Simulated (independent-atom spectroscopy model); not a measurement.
Simulated ion backscattering from a thin film (Rutherford cross sections with L'Ecuyer screening, mean atomic weights, no energy loss or resonances); ideal resolution, and atoms about as light as the ion give no peak. Conditions: 2 MeV ⁴He ions, scattering angle 150°.

Task: Which composition gives this spectrum?

```
energy (keV)  relative intensity
        1376                10.4
        1856               100.0
```

In this model the signal per atom, relative to the largest, is 0.0624 for the peak at 1376, 1.00 for the peak at 1856.

A. Ca₅Hg₃
B. CaHg₃
C. Ca₃Hg
D. CaHg

Result: A. Assignments: 1376 Ca, 1856 Hg. Intensity over signal per atom gives Ca 10.4/0.0624 ≈ 170, Hg 100.0/1.00 ≈ 100, in the ratio 5 : 3.
